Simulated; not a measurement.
SrTiO3 in space group I4/mcm (No. 140; Sr on 4b, Ti on 4c, O on 8h, O on 4a) under volume change, plane-wave PAW PBEsol, shape and atoms relaxed at each volume.

| V (Å³/atom) | E − E(relaxed) (meV/atom) | P (GPa) | gap on the k-mesh (eV) |
|---|---|---|---|
| 10.698 | 63.6 | 20.92 | 2.26 |
| 11.051 | 26.7 | 12.86 | 2.15 |
| 11.403 | 6.3 | 5.90 | 2.06 |
| 11.756 | 0.0 | 0.00 | 1.97 |
| 12.109 | 5.7 | -5.07 | 1.89 |
| 12.462 | 21.7 | -9.38 | 1.80 |
| 12.814 | 46.4 | -13.05 | 1.72 |

Question: What does a third-order Birch–Murnaghan fit give for V₀, B₀ and B′?

Answer: V₀ = 11.76 Å³/atom, B₀ = 182 GPa, B′ = 4.2.

Question: How does the gap respond to pressure near equilibrium?

Answer: dE_g/d ln V ≈ -2.9 eV, so dE_g/dP = −(dE_g/d ln V)/B₀ ≈ 16 meV/GPa (for the gap sampled on this mesh).

The first step of the workflow began from a Materials Project structure, measured or hypothetical; the Crystallography Open Database files this formula in space group No. 140, but the cells were not matched. It is not the phase usual at ambient conditions (space group No. 221). The cell was relaxed with PBEsol under the symmetry of its start. At this level the phase is dynamically unstable (imaginary phonons). No spin polarisation was allowed. Spin–orbit coupling is left out wherever it is not named.

Potentials: the later of the program's two PAW sets.
